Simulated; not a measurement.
NbNF$_{2}$:
Space group P4/mmm (No. 123); a = 4.080 Å, b = 4.080 Å, c = 3.855 Å, α = 90.00°, β = 90.00°, γ = 90.00°

```json
[
 {"atom": "Nb", "site": "1a", "symmetry": "4/mmm", "x": "0.0000", "y": "0.0000", "z": "0.0000"},
 {"atom": "N", "site": "1b", "symmetry": "4/mmm", "x": "0.0000", "y": "0.0000", "z": "0.5000"},
 {"atom": "F", "site": "2f", "symmetry": "mmm.", "x": "0.0000", "y": "0.5000", "z": "0.0000"}
]
```

Relaxed with PBEsol.

Question: Which orbitals make up the states near the Fermi level at the PBEsol level (PAW)?

Answer: Within 0.5 eV of the Fermi level: Nb 4d 57 %, N 2p 36 %. Projections are on Löwdin-orthogonalised atomic valence shells; empty p or d shells of many metals are not among them.

Question: Tabulate the density of states.

Answer: States/eV per cell of 4 atoms, in 0.25 eV bins, energy from the Fermi level.

```
E (eV)  total  F 2p  Nb 4d  N 2p
------  -----  ----  -----  ----
-7.85    1.33  1.13   0.13  0.00
-7.60    2.28  1.91   0.30  0.00
-7.35    2.56  2.22   0.27  0.01
-7.10    3.74  3.30   0.31  0.04
-6.85    5.15  4.27   0.65  0.16
-6.60    4.58  3.77   0.64  0.14
-6.35    5.96  5.25   0.57  0.11
-6.10    7.53  7.18   0.21  0.07
-5.85    4.39  4.31   0.05  0.01
-5.60    1.76  1.74   0.00  0.00
-5.35    1.01  0.38   0.21  0.37
-5.10    0.66  0.02   0.20  0.37
-4.85    0.44  0.01   0.12  0.25
-4.60    0.38  0.01   0.10  0.22
-4.35    0.31  0.01   0.08  0.18
-4.10    0.31  0.01   0.07  0.19
-3.85    0.30  0.01   0.07  0.18
-3.60    0.27  0.01   0.06  0.17
-3.35    0.27  0.01   0.05  0.17
-3.10    1.05  0.03   0.44  0.54
-2.85    1.34  0.07   0.53  0.68
-2.60    1.54  0.14   0.58  0.77
-2.35    1.83  0.23   0.63  0.93
-2.10    2.77  0.48   0.82  1.40
-1.85    2.89  0.41   0.75  1.64
-1.60    2.03  0.17   0.46  1.34
-1.35    2.38  0.10   0.34  1.87
-1.10    1.72  0.04   0.18  1.43
-0.85    1.01  0.01   0.10  0.85
-0.60    0.46  0.01   0.03  0.39
-0.35    0.43  0.00   0.02  0.36
-0.10    1.09  0.01   0.40  0.62
0.15     0.89  0.03   0.65  0.19
0.40     1.04  0.06   0.92  0.05
0.65     1.48  0.11   1.25  0.09
0.90     1.97  0.21   1.62  0.09
1.15     2.42  0.30   1.93  0.12
1.40     2.28  0.29   1.73  0.17
1.65     1.75  0.22   1.24  0.20
1.90     1.39  0.16   0.92  0.22
2.15     0.90  0.04   0.55  0.24
2.40     1.11  0.04   0.71  0.24
2.65     1.26  0.04   0.78  0.26
2.90     1.63  0.06   0.99  0.30
3.15     1.75  0.08   1.06  0.29
3.40     1.83  0.09   1.07  0.32
3.65     1.64  0.09   0.88  0.37
3.90     1.57  0.09   0.80  0.38
4.15     1.69  0.09   0.82  0.46
4.40     1.90  0.10   0.88  0.56
4.65     2.84  0.12   1.25  1.02
4.90     1.05  0.11   0.50  0.16
```

The start of the workflow was typed in or built on a structure type; neither database checked (COD, Materials Project) lists it. Its standing as an ambient phase is unchecked. The cell was relaxed with PBEsol under the symmetry of its start; its stability against distortions is not shown here. The workflow began spin-polarised and lost its moments. The cell computed holds one magnetic atom, so no antiferromagnetic order was within reach. Scalar-relativistic: spin–orbit coupling is off unless named, which matters more the heavier the elements.

Potentials: the earlier of the program's two PAW sets. The files were generated under PBE; for other functionals the program regenerates the frozen cores, and for LDA and PBEsol the local potential too.
